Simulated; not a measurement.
With HSE06 in a plane-wave PAW code, BaO2 in the MoSi2 or CaC2 type structure (I4/mmm) relaxes to a = 3.804 Å, c = 6.861 Å.

It is gapped at this level: 3.72 eV (direct). The valence maximum lies at M and the conduction minimum at M. Gap from HSE06 with spin–orbit coupling: 3.71 eV (at the special points and the edges found without it).

An equation-of-state fit gives a bulk modulus of 71.7 GPa. Bader charges are Ba +1.63, O -0.81 e.

The first step of the workflow began from a Materials Project structure, measured or hypothetical; the Crystallography Open Database files this formula in space group No. 139, but the cells were not matched. Its standing as an ambient phase is unchecked. The HSE06 relaxation kept the symmetry of its start; whether a distortion lowers the energy is not shown. The hybrid was solved on a coarse mesh, the path and, where they were found, the r²SCAN edge points; its band edges are the extreme levels among these. Spin–orbit coupling is left out wherever it is not named.

Potentials: the later of the program's two PAW sets.
